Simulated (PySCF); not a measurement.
A molecule or molecular ion has these computed properties:

- highest occupied level (B3LYP/def2-TZVPD, PySCF; gas phase, geometry B3LYP-D3(BJ)/def2-TZVP) = -15.34 eV
- mean static polarisability (PBE0/def2-TZVPD, PySCF; gas phase, geometry B3LYP-D3(BJ)/def2-TZVP) = 39.1 bohr³
- mean static polarisability (ωB97X/def2-TZVPD, PySCF; gas phase, geometry B3LYP-D3(BJ)/def2-TZVP) = 39.0 bohr³
- orbital gap (PBE0/def2-TZVPD, PySCF; gas phase, geometry B3LYP-D3(BJ)/def2-TZVP) = 6.10 eV
- orbital gap (ωB97X/def2-TZVPD, PySCF; gas phase, geometry B3LYP-D3(BJ)/def2-TZVP) = 10.52 eV
- orbital gap (B3LYP/def2-TZVPD, PySCF; gas phase, geometry B3LYP-D3(BJ)/def2-TZVP) = 5.71 eV
- mean static polarisability (B3LYP/def2-TZVPD, PySCF; gas phase, geometry B3LYP-D3(BJ)/def2-TZVP) = 39.2 bohr³
- highest occupied level (PBE0/def2-TZVPD, PySCF; gas phase, geometry B3LYP-D3(BJ)/def2-TZVP) = -15.56 eV
- highest occupied level (ωB97X/def2-TZVPD, PySCF; gas phase, geometry B3LYP-D3(BJ)/def2-TZVP) = -17.79 eV

**Question.** Which substance is it?
A. HBrTe (SMILES Br[TeH])
B. HBrSe (SMILES [SeH]Br)
C. BrSi⁺ (SMILES [Si+]Br)
D. HBrSn (SMILES [Br][SnH])

**Answer.** C, BrSi⁺ (SMILES [Si+]Br), a singlet cation, whose positive charge pulls its levels far down. The others are neutral and differ: HBrSe (SMILES [SeH]Br) has highest occupied level -9.33 eV (ωB97X/def2-TZVPD, PySCF) and mean static polarisability 52.6 bohr³ (ωB97X/def2-TZVPD, PySCF); HBrTe (SMILES Br[TeH]) has highest occupied level -8.81 eV (ωB97X/def2-TZVPD, PySCF) and mean static polarisability 65.0 bohr³ (ωB97X/def2-TZVPD, PySCF); HBrSn (SMILES [Br][SnH]) has highest occupied level -6.82 eV (B3LYP/def2-TZVPD, PySCF; gas phase, geometry PBE0-D3(BJ)/def2-TZVP) and mean static polarisability 69.0 bohr³ (B3LYP/def2-TZVPD, PySCF; gas phase, geometry PBE0-D3(BJ)/def2-TZVP).
